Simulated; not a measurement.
AlN:
```
CELL_PARAMETERS angstrom
      0.00000     2.02266     2.02266
      2.02266     0.00000     2.02266
      2.02266     2.02266     0.00000
ATOMIC_POSITIONS crystal
  Al 0.00000 0.00000 0.00000
  N  0.50000 0.50000 0.50000
```

Relaxed with PBEsol. Special points in fractions of this cell's reciprocal vectors: Γ (0.000, 0.000, 0.000); X (0.500, 0.000, 0.500); U (0.625, 0.250, 0.625); K (0.375, 0.375, 0.750); L (0.500, 0.500, 0.500); W (0.500, 0.250, 0.750).

List the band energies nearest the valence-band maximum at these points for PBEsol (plane waves, PAW).

In eV from the valence-band maximum; about four levels below and three above (degenerate sets whole), none deeper than 8.9 eV; … stands for higher levels left out; points with the same levels are listed once.

| k | below | above |
|---|---|---|
| Γ | 0.00 0.00 0.00 | 5.63 … |
| X | -7.43 -2.82 -2.82 | 4.55 5.14 13.95 |
| U | -6.57 -5.50 -2.31 | 5.76 9.15 12.69 |
| L | -8.35 -1.09 -1.09 | 6.04 10.90 10.90 |
| W | -5.75 -5.75 -3.94 | 8.05 10.59 10.59 |

Space group Fm-3m (rock salt). This is a known high-pressure phase of the composition, computed here at zero pressure and temperature. The cell was relaxed with PBEsol under the symmetry of its start; phonons on a q-mesh show no instability. The volume moved by -16 % from the start of the relaxation.

Potentials: the later of the program's two PAW sets.
